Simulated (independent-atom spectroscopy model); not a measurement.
# Ion backscattering of Er₂CoSi₂

Material: Er₂CoSi₂, density 8.138 g/cm³ (from a cell in the Crystallography Open Database). Calculated for a thin film: kinematic factor at the mean atomic weight, Rutherford cross section in the laboratory frame with L'Ecuyer screening, area = atoms × cross section. Energy loss, isotope splitting and nuclear resonances are left out, resolution is ideal, and atoms about as light as the ion give no peak.

Conditions: 2 MeV ⁷Li ions, scattering angle 160°.

```csv
energy (keV),assignment,relative intensity,kinematic factor,cross section (b/sr)
743,Si,3.8,0.3713,0.536
1257,Co,7.8,0.6287,2.19
1699,Er,100.0,0.8497,14.0
```
